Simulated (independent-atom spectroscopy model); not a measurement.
# X-ray reflectivity of MoS₂ / InP

Simulated: specular X-ray reflectivity by Parratt recursion with Névot-Croce roughness and Henke factors; no beam divergence or background; θ is the grazing angle of incidence, not 2θ. Photon energy 10000 eV; layers from the top.

| layer | density (g/cm³) | thickness (nm) | roughness of its top (nm) |
| --- | --- | --- | --- |
| MoS₂ | 4.9 | 2.97 | 0.63 |
| InP | 4.81 | substrate | 0.14 |

```
θ (°)  log₁₀ R
  0.1    -0.02
 0.15    -0.03
  0.2    -0.06
 0.25    -0.48
  0.3    -1.16
 0.35    -1.56
  0.4    -1.87
 0.45    -2.12
  0.5    -2.35
 0.55    -2.56
  0.6    -2.75
 0.65    -2.94
  0.7    -3.12
 0.75    -3.30
  0.8    -3.48
 0.85    -3.65
  0.9    -3.83
 0.95    -4.01
    1    -4.18
 1.05    -4.35
  1.1    -4.52
 1.15    -4.68
  1.2    -4.82
 1.25    -4.96
  1.3    -5.07
 1.35    -5.18
  1.4    -5.27
 1.45    -5.35
  1.5    -5.44
 1.55    -5.52
  1.6    -5.61
 1.65    -5.70
  1.7    -5.81
 1.75    -5.92
  1.8    -6.04
 1.85    -6.18
  1.9    -6.33
 1.95    -6.50
    2    -6.68
 2.05    -6.89
```

The reflectivity stays below one half from 0.25° on. Away from its ends the grid shows no minima deeper than 0.02 in log₁₀ R, and log₁₀ R is -6.9 at 2.05°.
